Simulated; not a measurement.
OsO₂:
```cif
data_O4Os2
_chemical_formula_sum 'Os2 O4'
_space_group_name_H-M_alt 'P 1'
_space_group_IT_number 1
_cell_length_a 4.50828
_cell_length_b 4.50828
_cell_length_c 3.20616
_cell_angle_alpha 90.000
_cell_angle_beta 90.000
_cell_angle_gamma 90.000
loop_
_space_group_symop_operation_xyz
  'x, y, z'
loop_
_atom_site_label
_atom_site_type_symbol
_atom_site_fract_x
_atom_site_fract_y
_atom_site_fract_z
_atom_site_occupancy
Os1 Os 0.00000 0.00000 0.00000 1
Os2 Os 0.50000 0.50000 0.50000 1
O1 O 0.30814 0.30814 0.00000 1
O2 O 0.19186 0.80814 0.50000 1
O3 O 0.69186 0.69186 0.00000 1
O4 O 0.80814 0.19186 0.50000 1
```

Relaxed with PBE.

Question: Which orbitals make up the states near the Fermi level in PBE (plane waves, PAW)?

Answer: Within 0.5 eV of the Fermi level: Os 5d 77 %, O 2p 21 %. Projections are on Löwdin-orthogonalised atomic valence shells; empty p or d shells of many metals are not among them.

Question: Tabulate the density of states.

Answer: States/eV per cell of 6 atoms, in 0.25 eV bins, energy from the Fermi level.

```csv
E (eV),total,O 2p,Os 5d,O 2s
-7.85,2.88,1.91,0.79,0.03
-7.60,9.09,5.94,2.96,0.03
-7.35,7.16,4.57,2.42,0.03
-7.10,1.71,1.15,0.49,0.02
-6.85,2.97,2.10,0.70,0.05
-6.60,2.81,2.01,0.64,0.05
-6.35,3.45,2.51,0.73,0.07
-6.10,3.37,2.49,0.69,0.07
-5.85,3.18,2.40,0.62,0.06
-5.60,3.64,2.83,0.65,0.06
-5.35,5.52,4.41,0.89,0.08
-5.10,5.54,4.43,0.93,0.06
-4.85,5.34,4.25,0.95,0.04
-4.60,5.06,4.03,0.91,0.03
-4.35,4.02,3.30,0.64,0.02
-4.10,4.16,3.54,0.53,0.02
-3.85,3.96,3.46,0.42,0.02
-3.60,4.15,3.77,0.31,0.02
-3.35,3.39,3.20,0.14,0.01
-3.10,1.27,1.22,0.04,0.00
-2.85,0.67,0.65,0.01,0.00
-2.60,0.22,0.22,0.00,0.00
-2.35,0.00,0.00,0.00,0.00
-2.10,0.00,0.00,0.00,0.00
-1.85,0.00,0.00,0.00,0.00
-1.60,0.32,0.02,0.29,0.00
-1.35,2.55,0.23,2.28,0.01
-1.10,4.04,0.41,3.53,0.02
-0.85,4.89,0.65,4.07,0.03
-0.60,8.41,1.05,7.08,0.06
-0.35,7.88,1.20,6.53,0.02
-0.10,4.26,0.99,3.18,0.01
0.15,1.71,0.50,1.18,0.01
0.40,2.86,0.90,1.90,0.01
0.65,2.88,0.95,1.86,0.01
0.90,2.85,0.98,1.80,0.01
1.15,3.04,1.09,1.88,0.01
1.40,1.63,0.61,0.98,0.00
1.65,0.42,0.16,0.25,0.00
1.90,0.24,0.09,0.14,0.00
2.15,0.07,0.02,0.05,0.01
2.40,0.77,0.04,0.57,0.14
2.65,1.89,0.18,1.34,0.31
2.90,1.94,0.27,1.31,0.28
3.15,2.40,0.44,1.56,0.31
3.40,2.48,0.53,1.56,0.29
3.65,2.24,0.52,1.33,0.24
3.90,2.12,0.54,1.23,0.20
4.15,2.14,0.63,1.23,0.15
4.40,3.23,1.04,1.83,0.18
4.65,3.29,1.13,1.80,0.15
```

Space group P4_2/mnm (rutile). The workflow started from an entry of the Crystallography Open Database (COD). Its standing as an ambient phase is unchecked. The cell was relaxed with PBE under the symmetry of its start; whether a distortion lowers the energy is not shown. The run is not spin-polarised. Scalar-relativistic: spin–orbit coupling is off unless named, which matters more the heavier the elements.

Potentials: the later of the program's two PAW sets.
